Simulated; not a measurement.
The slice is one period of a {110} plane through atoms; its size isn't given.

The numbers are results of PBE (plane waves to 420 eV, PAW, scalar-relativistic), not measurements. These are valence fields of a PAW run, semicore shells included where kept as valence: close to a nucleus they are smooth pseudo fields.

```
|+++=-:.    .:-=++|
|+++=-:.    .:-=++|
|+==-:.      .:-==|
|=--:.        .:--|
|:::..        ..::|
|::...        ...:|
|:::..        ..::|
|---::.      .::--|
|===-:..    ..:-==|
|#*+=-:.    .:-=+*|
|@%*=-:..  ..:-=*%|
|@@#=-:..  ..:-=#@|
|@%*=-:..  ..:-=*%|
|#*+=-:.    .:-=+*|
|===-:..    ..:-==|
|---::.      .::--|
|:::..        ..::|
|::...        ...:|
|:::..        ..::|
|=--:.        .:--|
|+==-:.      .:-==|
|+++=-:.    .:-=++|
|+++=-:.    .:-=++|
|++++=:.    .:=+++|
```
Scale: ten equal steps from -1.38 (start of ' ') to 1.66 (end of '@'), in the order ' .:-=+*#%@'. Values: log₁₀ of the valence density in e/Å³. The map has 17 points along u (one character each, u = 0 at the left) and 24 along v (v = 0 in the bottom row). The scale is logarithmic, as a density can span decades between atoms and voids.

```
|xxxx8899883300000000000033889988xx|
|6688999977220000000000002277999988|
|9999998844000000000000000044889999|
|8888663311000000000000000011336688|
|2222110000000000000000000000001122|
|1111111100000000111100000000111111|
|6666554433221111000011112233445566|
|8888888866442211000011224466888888|
|9999998888663311000011336688889999|
|6677889988774411000011447788998877|
|xxxx7799998855110000115588999977xx|
|xxxx6699998855110000115588999966xx|
|xxxx7799998855110000115588999977xx|
|6677889988774411000011447788998877|
|9999998888663311000011336688889999|
|8888888866442211000011224466888888|
|6666554433221111000011112233445566|
|1111111100000000111100000000111111|
|2222110000000000000000000000001122|
|8888663311000000000000000011336688|
|9999998844000000000000000044889999|
|6688999977220000000000002277999988|
|xxxx8899883300000000000033889988xx|
|xxxx6699993300000000000033999966xx|
```
Scale: ten equal steps from 0.07 (start of '0') to 0.85 (end of '9'), in the order '0123456789'. Values: electron localisation function (ELF). The map has 17 points along u (two characters each, u = 0 at the left) and 24 along v (v = 0 in the bottom row). Points within 0.5 Å of a nucleus are blanked (x), as the pseudised field means little there.

Problem. Which relaxed crystal do these maps come from?
A) HfN (rock salt)
B) NbN (rock salt)
C) LaSe (rock salt)
D) VN (rock salt)

Solution. C, LaSe (rock salt). Atoms on the slice: La at (0.00, 0.00); Se at (0.00, 0.50)

All were relaxed with their symmetry unable to fall. HfN is run without spin polarisation. LaSe is run without spin polarisation. NbN is run without spin polarisation. Spin-orbit coupling is left out. This is a high-temperature form of NbN. VN is run without spin polarisation.
